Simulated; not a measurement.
This is a known allotrope of Sn, reached from a generated start.

A relaxed structure of Sn. The numbers are results of r2SCAN (plane waves to 500 eV, PAW, scalar-relativistic), not measurements.

```xyz
2
Lattice="-2.9382 2.9388 1.5962 2.9382 -2.9388 1.5962 2.9382 2.9388 -1.5962" Properties=species:S:1:pos:R:3 pbc="T T T"
Sn     2.9382    -1.4694     1.1978
Sn     0.0000     4.4081     0.3984
```

Determine the symmetry and give the standard cell with its independent sites.

Space group I4₁/amd, origin choice 1 (No. 141); a = b = 5.877 Å, c = 3.192 Å, α = β = γ = 90.00°

| atom | site | symmetry | x | y | z |
|---|---|---|---|---|---|
| Sn | 4a | -4m2 | 0.0000 | 0.0000 | 0.0000 |

This is the AFLOW prototype A_tI4_141_a (A5, as in Sn).

Give the shortest distances between elements (the closest pairs, up to four, under 3.6 Å).

Sn–Sn 3.04 Å.

```json
{
 "volume_per_atom": "27.57 Å³",
 "band_gap": "zero (metallic)",
 "Density of states at the Fermi level": "about 0.45 states/eV/atom (0.05 eV Fermi–Dirac broadening, 16×16×16 k-mesh)"
}
```

No spin polarisation in the result.

The run could not lose the symmetry of its start.

It was reached from a disturbed copy of a P6/mmm (No. 191) cell (AFLOW prototype A_hP1_191_a (A_f, as in Sn)), against which it lies -0.01 eV/atom.
